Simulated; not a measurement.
# Formation energy of AcCrC2 (CeNiC2-type structure)

Method: PBE, scalar-relativistic; collinear spin; PAW, 600 eV, 8×10×10 k-mesh, Gaussian smearing of 0.05 eV; PAW files: the program's generated set soft_2.

The structure was built from a prototype; whether the compound forms in it isn't claimed.

The structure is orthorhombic, space group Amm2 (No. 38). Conventional cell: a = 4.375 Å, b = 4.721 Å, c = 6.101 Å, α = 90.00°, β = 90.00°, γ = 90.00°. Around Ac (site symmetry mm2) lie 8 C at 2.84 to 3.07 Å. Cr (site symmetry mm2) is surrounded by 4 C at 1.97 to 2.09 Å. C (site symmetry m) is surrounded by 1 C at 1.44 Å. (Shells end 15 % past the nearest neighbour.)

The elements were computed in their standard states with the same datasets, cutoff and functional (metals past bismuth relaxed, though not below 94.5 % of their measured volumes, the rest of the way estimated from pressure and bulk modulus). The compound's run is ferromagnetic, with site spin moments Cr 1.38; C -0.05 μB. Total energies depend on the potentials used, so only differences within one code and one set of settings carry meaning.

Energy of the relaxed cell (4 atoms, smearing extrapolated to zero): -19914.111 eV. Elements, in eV/atom: Ac -16034.583, Cr -3377.752, C -250.947.

Problem. What is the formation energy?

Solution. [-19914.111 − (1 × -16034.583 + 1 × -3377.752 + 2 × -250.947)] / 4 = 0.03 eV/atom, or 3 kJ per mole of atoms.

The value is for 0 K, without zero-point energy. A positive value means that this structure is unstable even against the elements at this level.

Spin–orbit coupling, which matters for such heavy elements, is left out. The run wasn't fully tested for a lower electronic state. Site moments are of spin, integrated over atomic spheres. Only parallel moments were tried, so the real magnetic order may be another.

Cost: the run behind this (4 atoms in its input, 3 SCF iterations) took 5.2 min (wall time) on 2 threads of Arm Neoverse V1, with a peak memory of 2.1 GiB. Command: `dft run input.yaml --threads 2 --pin off --max-ram 3072MiB --backend cpu --events-out ev --progress --plain --runs-dir out`. The host was shared, so the time is rough. The program was a development build.
